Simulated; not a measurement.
A run. Input:

Input:
```yaml
crystal:
  lattice:
    - [4.5998638037, 0.0, 0.0]
    - [-2.2999319019, 3.983598908, 0.0]
    - [0.0, 0.0, 26.0]
  periodic: [true, true, false]
  atoms:
    - { symbol: Au, position: [0.3333333333, 0.6666666667, 0.5] }
    - { symbol: Au, position: [0.6666666667, 0.3333333333, 0.5] }
    - { symbol: Pt, position: [0.0, 0.0, 0.5] }
kpoints:
  mp_grid: { grid: [18, 18, 1] }
hamiltonian:
  xc: r2scan
  dispersion: d4
  pseudopotentials: { kind: paw }
scf:
  occupations: { method: gaussian, width: 0.1 }
checkpoint: { read: metal.run }
output: { write_density: true, elf: true, volumetric_format: npy }
```

Output (shortened):

```
Pseudopotential: Au, paw, valence charge 19
Pseudopotential: Pt, paw, valence charge 18
Functional definition: r2SCAN
Crystal: 3 atoms, lattice volume = 476.424 Å³
Basis set: ecut = 500 eV, 12185 PW (Γ), exchange–correlation on 144×144×768 points (64 copies of the dense FFT grid, shifted against one another)
Bands: 34, of which v1, the nominal top of the filled ones, is band 28 counted from 1 (27 counted from 0)
Symmetry: 24 space group operations
Space group: P6/mmm (ITA 191), of the structure as read, at distance tolerance 7.8e-5 Å
k-points: 37 of 324
Stability of the state it starts from, as read at its close in the unpolarized treatment …
iter 1 solved again at ethr=5.84e-7 eV; its pass at ethr=3.10e-3 eV (dr2=3.27e-4 eV) is discarded
SCF iter   1: F=—  HF=-38862.066650 eV  |F-HF|=—  |Δ(HF+E_count)|=         —  Δρ=1.05e-6  dr2=1.05e-9  dr2_τ=8.30e-10  ethr=5.84e-7  ⟨swp⟩=6.7  Hψ=15403  notcnv=0  defer=1
preconditioner: auto → LDOS
SCF iter   2: F=—  HF=-38862.066653 eV  |F-HF|=—  |Δ(HF+E_count)|=   2.68e-6  Δρ=1.08e-6  dr2=1.16e-9  dr2_τ=9.33e-10  ethr=1.88e-12  ⟨swp⟩=37.5  Hψ=11754  notcnv=0
SCF iter   3: F=-38862.066653 eV  HF=-38862.066653 eV  |F-HF|=3.35e-10  |Δ(HF+E_count)|=  5.46e-10  Δρ=5.36e-7  dr2=2.72e-10  dr2_τ=2.14e-10  ethr=1.88e-12  ⟨swp⟩=13.5  Hψ=4607  notcnv=0
the search or the solves at the SCF's close seem to have found levels that the self-consistency loop had missed (the run counts 1) …
SCF 1 converged in 3 iterations: F = -38862.066653 eV  dr2 = 2.72e-10
SCF converged after 3 iterations
Stability not checked: this state was not tested for a lower state beside it, because too few of the mixer's solves of this state at the end of the SCF gave a …
Free energy (F): -38862.066653 eV
Harris-Foulkes:  -38862.066653 eV  (|F-HF|=3.35e-10)
Internal energy: -38862.056508 eV  (E = F + TS)
E sigma→0 (E₀):  -38862.061580 eV
Entropy (-TS):   -0.010145 eV (-3.382 meV/atom)
Fermi energy:    -6.116280 eV
--- Per-component energies (eV) ---
  E_band       = -2078.905998
  E_kinetic    = 1848.177495
  E_local      = -97285.063689  (includes V_loc(G=0)·N_el)
  E_nonlocal   = 351.947736
  E_hartree    = 47470.020246
  E_xc         = -684.774291
  E_vxc        = -950.610897  (∫ρ·V_xc dr)
  E_paw        = -28941.596762  (= ΣΔE_a)
  E_vpaw       = -1048.143806  (= ΣTr[D̂ρ^β])
  E_aug_tail   = 0.001523  (compensation charges beyond the density's cutoff)
  E_vtau       = 64.744780  (kinetic-family band-sum trace: ∫τ·v_τ [+ j·A + Jᵃ·Aᵃ] dr)
  E_ewald      = 38380.042926
  E_disp       = -0.227550  (pairwise vdW)
  E_core_change = -0.584142  (= ΣΔE_core)
  E_smearing   = -0.010145  (= −TS)
  E_closure    =  0.000000  (closes the sum)
  Σ components = -38862.066653   (vs F -38862.066653, Δ=0.00e0)
  [band-id]    e_kinetic+e_local+e_nonlocal+2·e_hartree+e_vxc+e_vpaw+e_augmentation_tail+e_vtau = -2078.906365   (vs E_band -2078.905998, Δ=-3.67e-4)
--- Band table (eV; the first three rows and the last of 37) ---
  k-point 0: bands = ["-113.1349", "-113.1113", "-105.1203", "-64.2583", "-64.2583", "-64.0475", "-64.0475", "-63.6291", "-63.5849", "-59.0825", "-59.0825", "-58.1234", "-14.1158", "-10.4533", "-10.4533", "-10.3869", "-10.3869", "-10.0645", "-10.0645", …
  k-point 1: bands = ["-113.1347", "-113.1115", "-105.1203", "-64.2590", "-64.2573", "-64.0484", "-64.0468", "-63.6288", "-63.5852", "-59.0827", "-59.0824", "-58.1234", "-14.0687", "-10.6747", "-10.6384", "-10.2543", "-10.2355", "-10.1016", "-10.0905", …
  k-point 2: bands = ["-113.1342", "-113.1120", "-105.1203", "-64.2610", "-64.2541", "-64.0512", "-64.0448", "-63.6279", "-63.5861", "-59.0833", "-59.0822", "-58.1235", "-13.9291", "-11.0192", "-10.8473", "-10.1923", "-10.1474", "-10.1346", "-10.1322", …
  k-point 36: bands = ["-113.1231", "-113.1231", "-105.1204", "-64.2811", "-64.1544", "-64.1544", "-64.0187", "-63.6069", "-63.6069", "-59.0845", "-59.0845", "-58.1238", "-12.6542", "-12.4664", "-12.4664", "-10.4743", "-9.9678", "-9.9678", "-8.9373", …
  the weakly bound empty levels are not read free of the cell's end (no_gap_told)
```

Cost: about 120 core-seconds (a rough figure) on shared cores.

The layer was typed in or built on a layer type; whether it exists free-standing was not checked. It is flat by the symmetry kept. Symmetry was held in the r²SCAN+D4 relaxation; whether a distortion lowers the energy is not shown. No spin polarisation was allowed. The pairwise dispersion correction was not fitted to metals. Scalar-relativistic: spin–orbit coupling is off unless named, which matters more the heavier the elements.

Potentials: the later of the program's two PAW sets.

The program is a plane-wave DFT code.
